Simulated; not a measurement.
TiO2:
Space group P2₁/c (No. 14); a = 4.8554 Å, b = 4.9050 Å, c = 5.1047 Å, α = γ = 90.00°, β = 100.28°

```tsv
atom	site	symmetry	x	y	z
Ti	4e	1	0.2756	0.0582	0.2175
O	4e	1	0.5499	0.2587	0.0443
O	4e	1	0.0607	0.3186	0.3567
```

Relaxed with PBE.

### Question
Which orbitals make up the states near the band edges at the PBE level (PAW)?

### Answer
Top 1 eV of the valence band: O 2p 90 %, Ti 3d 8 %. Bottom 1 eV of the conduction band: Ti 3d 87 %, O 2p 10 %. Projections are on Löwdin-orthogonalised atomic valence shells; empty p or d shells of many metals are not among them.

### Question
Tabulate the density of states.

### Answer
States/eV per cell of 12 atoms, in 0.25 eV bins, energy from the valence-band maximum.

```csv
E (eV),total,O 2p,Ti 3d,O 2s
-5.70,0.00,0.00,0.00,0.00
-5.45,1.75,1.24,0.35,0.01
-5.20,4.88,3.50,1.00,0.03
-4.95,8.28,5.98,1.79,0.06
-4.70,14.38,10.34,3.54,0.06
-4.45,11.60,8.45,2.76,0.05
-4.20,10.49,7.80,2.26,0.07
-3.95,9.50,7.12,1.90,0.11
-3.70,7.57,5.80,1.41,0.09
-3.45,6.51,5.02,1.20,0.09
-3.20,8.47,6.56,1.54,0.11
-2.95,7.19,5.61,1.23,0.10
-2.70,7.39,5.79,1.32,0.09
-2.45,11.41,8.99,1.98,0.13
-2.20,10.13,8.07,1.71,0.10
-1.95,9.16,7.45,1.41,0.08
-1.70,11.62,9.68,1.61,0.08
-1.45,11.74,10.02,1.46,0.06
-1.20,11.64,10.10,1.29,0.05
-0.95,11.65,10.22,1.19,0.06
-0.70,8.92,8.03,0.74,0.03
-0.45,4.91,4.55,0.29,0.01
-0.20,2.72,2.58,0.10,0.01
0.05,0.07,0.07,0.00,0.00
0.30,0.00,0.00,0.00,0.00
0.55,0.00,0.00,0.00,0.00
0.80,0.00,0.00,0.00,0.00
1.05,0.00,0.00,0.00,0.00
1.30,0.00,0.00,0.00,0.00
1.55,0.00,0.00,0.00,0.00
1.80,0.00,0.00,0.00,0.00
2.05,0.00,0.00,0.00,0.00
2.30,0.92,0.06,0.84,0.00
2.55,9.61,0.72,8.70,0.06
2.80,11.83,1.05,10.50,0.11
3.05,10.41,1.07,9.02,0.15
3.30,13.89,1.66,11.63,0.36
3.55,11.75,1.77,9.41,0.31
3.80,14.12,2.16,11.05,0.57
4.05,8.81,1.63,6.65,0.28
4.30,7.07,1.29,5.27,0.32
4.55,13.09,2.65,9.48,0.60
4.80,9.40,2.04,6.66,0.44
5.05,6.76,1.68,4.66,0.24
5.30,8.49,2.28,5.71,0.27
5.55,6.73,1.98,4.41,0.16
5.80,9.97,3.12,6.42,0.17
6.05,4.48,1.46,2.86,0.05
6.30,9.67,3.29,6.07,0.08
6.55,2.73,0.97,1.67,0.02
6.80,0.28,0.10,0.17,0.00
7.05,0.00,0.00,0.00,0.00
```

Space group P2_1/c. The workflow started from a Materials Project entry (that database holds measured and hypothetical structures alike); the Crystallography Open Database files this formula in space group No. 14, but the cells were not matched. It is not the phase usual at ambient conditions (space group No. 61, 136, 141). The PBE relaxation kept the symmetry of its start; its stability against distortions is not shown here. No spin polarisation was allowed.

Potentials: the later of the program's two PAW sets.
